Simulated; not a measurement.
Given:

ScSi:
```cif
data_Sc4Si4
_chemical_formula_sum 'Sc4 Si4'
_space_group_name_H-M_alt 'Cmcm'
_space_group_IT_number 63
_space_group_name_Hall '-C 2c 2'
_cell_length_a 3.95156
_cell_length_b 9.82136
_cell_length_c 3.63593
_cell_angle_alpha 90.000
_cell_angle_beta 90.000
_cell_angle_gamma 90.000
loop_
_space_group_symop_operation_xyz
  'x, y, z'
  '-x, -y, -z'
  '-x, -y, z+1/2'
  'x, y, -z+1/2'
  'x, -y, -z'
  '-x, y, z'
  '-x, y, -z+1/2'
  'x, -y, z+1/2'
  'x+1/2, y+1/2, z'
  '-x+1/2, -y+1/2, -z'
  '-x+1/2, -y+1/2, z+1/2'
  'x+1/2, y+1/2, -z+1/2'
  'x+1/2, -y+1/2, -z'
  '-x+1/2, y+1/2, z'
  '-x+1/2, y+1/2, -z+1/2'
  'x+1/2, -y+1/2, z+1/2'
loop_
_atom_site_label
_atom_site_type_symbol
_atom_site_symmetry_multiplicity
_atom_site_Wyckoff_symbol
_atom_site_fract_x
_atom_site_fract_y
_atom_site_fract_z
_atom_site_occupancy
Sc1 Sc 4 c 0.00000 0.13906 0.75000 1
Si1 Si 4 c 0.00000 0.58159 0.25000 1
```
(The calculation used a cell of 4 atoms; values per cell refer to that cell.)

This is the PBEsol-relaxed structure.

### Question
All from the unnamed program at the PBEsol level (PAW), unless another level is named. Give the electronic character.

### Answer
metallic (no gap).

### Question
Give the formation energy from the elements (no fitted shifts).

### Answer
-0.91 eV/atom.

### Question
And the density of states at the Fermi level?

### Answer
0.53 states/eV per atom (mean over ±0.08 eV).

The first step of the workflow began from a Materials Project structure, measured or hypothetical; the Crystallography Open Database copy checked does not list it. Its standing as an ambient phase is unchecked. Symmetry was held in the PBEsol relaxation; its stability against distortions is not shown here. No spin polarisation was allowed. The references are the lowest solids computed at this level, not always the standard phases.

Potentials: the earlier of the program's two PAW sets. The files were generated under PBE; for other functionals the program regenerates the frozen cores, and for LDA and PBEsol the local potential too.
